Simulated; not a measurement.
Data:

P₂Pd:
```xyz
6
Lattice="3.4695 2.9459 0.0000 -3.4695 2.9459 0.0000 -3.1104 0.0000 5.0277" Properties=species:S:1:pos:R:3 pbc="T T T"
P     -3.2149     3.6751     1.6766
P      0.1045     2.2166     3.3510
P      1.6597     3.6751     0.8372
P     -4.7701     2.2166     4.1905
Pd    -3.2899     1.4729     2.5138
Pd     1.7347     1.4729     0.0000
```

This is the PBE-relaxed structure. Cartesian axes are those of the cell as given.

Problem. All from the unnamed program at the PBE level (PAW), unless another level is named. Give the formation energy from the elements (no fitted shifts).

Solution. -0.47 eV/atom.

Problem. Next, the band gap?

Solution. 0.35 eV (indirect).

Problem. What about the smallest direct gap on the standard path?

Solution. 0.74 eV.

Problem. Give the conduction-band minimum.

Solution. off the standard path, at k = (0.264, -0.267, 0.333).

Problem. Predict the valence-band maximum.

Solution. off the standard path, at k = (0.161, 0.214, 0.042).

Space group C2/c. The workflow started from a Materials Project entry (that database holds measured and hypothetical structures alike); the Crystallography Open Database copy checked does not list it. Whether it is the stable phase at ambient conditions was not checked. The PBE relaxation kept the symmetry of its start; whether a distortion lowers the energy is not shown. The run is not spin-polarised. The references are the lowest solids computed at this level, not always the standard phases. Scalar-relativistic: spin–orbit coupling is off unless named, which matters more the heavier the elements.

Potentials: the later of the program's two PAW sets.
